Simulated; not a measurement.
CsPbBr₃ (cubic perovskite, Pm-3m) at seven volumes, plane-wave PAW PBE, scaled uniformly. One row is withheld.

```json
[
 {"V (Å³/atom)": "39.288", "P (GPa)": "2.17"},
 {"V (Å³/atom)": "40.583", "P (GPa)": "1.32"},
 {"V (Å³/atom)": "41.878", "P (GPa)": "0.60"},
 {"V (Å³/atom)": "43.174", "P (GPa)": "0.00"},
 {"V (Å³/atom)": "44.469", "P (GPa)": "-0.51"},
 {"V (Å³/atom)": "45.764", "P (GPa)": "?"},
 {"V (Å³/atom)": "47.059", "P (GPa)": "-1.30"}
]
```

Q: Fit the shown pressures and predict the withheld one.

A: P = (3/2)B₀(x^(7/2) − x^(5/2))[1 + (3/4)(B′ − 4)(x − 1)] with x = (V₀/V)^(2/3). Least squares on the six rows gives V₀ = 43.171 Å³/atom, B₀ = 18.4 GPa, B′ = 4.70. At V = 45.764, x = 0.9619 and P = -0.94 GPa. The run itself gave -0.94 GPa.

This is a known high-temperature phase of the composition, computed here without thermal motion, at the pressures listed. The cubic symmetry was held fixed: at the relaxed volume the zone-centre phonons include a threefold imaginary mode (about 9i cm⁻¹), so the structure isn't a minimum at this level. Distortions away from the zone centre, such as octahedral tilts, weren't tested. Scalar-relativistic: spin–orbit coupling is off unless named, which matters more the heavier the elements.

Potentials: the later of the program's two PAW sets.
